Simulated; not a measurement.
The relaxed structure here is a generated cell of Cd: the first start was made by placing the elements on the sites of a structure type, and the end was not matched to a known phase here, so it may be hypothetical. Known forms of Cd include space group No. 194.

The end point of a relaxation of Cd. Space group Pm-3m (No. 221), AFLOW prototype A_cP1_221_a (A_h). All values below come from r2SCAN (plane waves to 500 eV, PAW, scalar-relativistic).

```cif
data_Cd
_chemical_formula_sum 'Cd1'
_space_group_name_H-M_alt 'Pm-3m'
_space_group_IT_number 221
_space_group_name_Hall '-P 4 2 3'
_cell_length_a 2.94505
_cell_length_b 2.94505
_cell_length_c 2.94505
_cell_angle_alpha 90.000
_cell_angle_beta 90.000
_cell_angle_gamma 90.000
loop_
_atom_site_label
_atom_site_type_symbol
_atom_site_symmetry_multiplicity
_atom_site_Wyckoff_symbol
_atom_site_fract_x
_atom_site_fract_y
_atom_site_fract_z
_atom_site_occupancy
Cd1 Cd 1 b 0.50000 0.50000 0.50000 1
```

```json
{
  "volume_per_atom": "25.54 Å³",
  "band_gap": "no gap (metallic)",
  "Density of states at the Fermi level": "about 0.35 states/eV/atom (0.05 eV Fermi–Dirac broadening, 16×16×16 k-mesh)",
  "shortest_distances": "Cd–Cd 2.95 Å",
  "k-mesh": "16×16×16"
}
```

No spin polarisation in the result.

The run could not lose the symmetry of its start, so the end can be a saddle point.
